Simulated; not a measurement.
# LuTl: rattling a relaxed structure

The structure comes from a generated guess, relaxed at this level; another structure or a mixture of phases may lie lower.

Method: DFT PBE, scalar-relativistic, plane waves, PAW. Settings: cutoff 420 eV, Γ-centred mesh 18×18×12 on the computed 2-atom cell, Gaussian smearing of 0.10 eV; no spin polarisation.

The cell below (2 atoms, space group P-6m2 (No. 187)) is relaxed within its symmetry.

```
CELL_PARAMETERS angstrom
3.58671 0.00000 0.00000
-1.79336 3.10618 0.00000
0.00000 0.00000 4.98421
ATOMIC_POSITIONS crystal
Lu 0.33333 0.66667 0.00000
Tl 0.66667 0.33333 0.50000
```

For the test a repeat of it with 4 atoms (edges 3.59, 3.59, 9.97 Å) was strained at random (σ = 1.5 % a component), the atoms were moved at random (σ = 0.15 Å), and all was relaxed again on a coarse 6×6×2 mesh (in the run’s order of axes) with 0.20 eV smearing, with no symmetry imposed.

These runs have no spin–orbit coupling, which can matter for Tl. The cell is a metal run without spin; a magnetic state may lie lower.

Task: Does it come back?

Result: It returns, within 2 meV/atom of the unmoved cell on that mesh and with the same symmetry when read at 0.1 Å (C2 at 0.01 Å, so small strains and shifts remain). So it is stable against the distortions that fit this cell and that this random move excites. Modes that don't fit the cell aren't tested.

Wall time of the runs, where recorded: PBE single point (4 atoms), 5.8 s; PBE cell relaxation (2 runs, 2 to 4 atoms), 2.3 to 3.5 min each. They ran on one thread of Arm Neoverse V2. Launch command: `dft run input.yaml --threads 1 --pin off --max-ram 2560MiB --backend cpu --events-out ev --progress --plain --runs-dir out`. This isn't a like-for-like benchmark. The hosts were shared, so the times are rough. The program was a development build.
